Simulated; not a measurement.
## K₃Ca under strains and displacements

These are results of DFT PBE, scalar-relativistic, plane waves, PAW, not measurements.

Cutoff 420 eV; k points 6×6×6 on the computed 4-atom cell (Γ-centred); Gaussian smearing, width 0.10 eV; no spin polarisation.

Reference cell:

```xyz
4
Lattice="6.3241 0.0000 0.0000 0.0000 6.3241 0.0000 0.0000 0.0000 6.3241" Properties=species:S:1:pos:R:3 pbc="T T T"
K     0.0000    3.1621    3.1621
K     3.1621    0.0000    3.1621
K     3.1621    3.1621    0.0000
Ca    0.0000    0.0000    0.0000
```

Each variant moves atoms of this cell by the vectors given, if any (Å), and then applies a symmetric strain (tensor components, Cartesian axes). The reference cell isn't relaxed at this level. Energies are per atom at zero smearing, counted from the lowest variant. Pressure is positive in compression.

1. strain (xx yy zz yz xz xy, %) 4.25 4.25 4.25 6.00 -6.00 6.00
2. no strain; moves: Ca4 (-0.260, -0.250, 0.103)
3. strain (xx yy zz yz xz xy, %) 2.22 0.85 2.40 -3.00 -0.95 0.61; moves: K1 (0.001, 0.061, 0.038); K2 (0.047, 0.073, -0.024); K3 (-0.020, -0.108, 0.074); Ca4 (-0.028, -0.026, -0.088)

Q: Order the variants by energy, lowest first.

A: 3 (0.0 meV/atom), 2 (4.8 meV/atom), 1 (26.1 meV/atom).

Q: Order them by pressure, highest first.

A: 2 (0.11 GPa), 3 (-0.20 GPa), 1 (-0.39 GPa).

Run times: 3 timed runs behind this (PBE single point; inputs of 4 atoms) took 5.5 to 32 s of wall time each, on one thread (processor not recorded). Launch command: `dft run input.yaml --threads 1 --pin off --max-ram 1331MiB --backend cpu --events-out ev --progress --plain --runs-dir out`. The program was a development build.
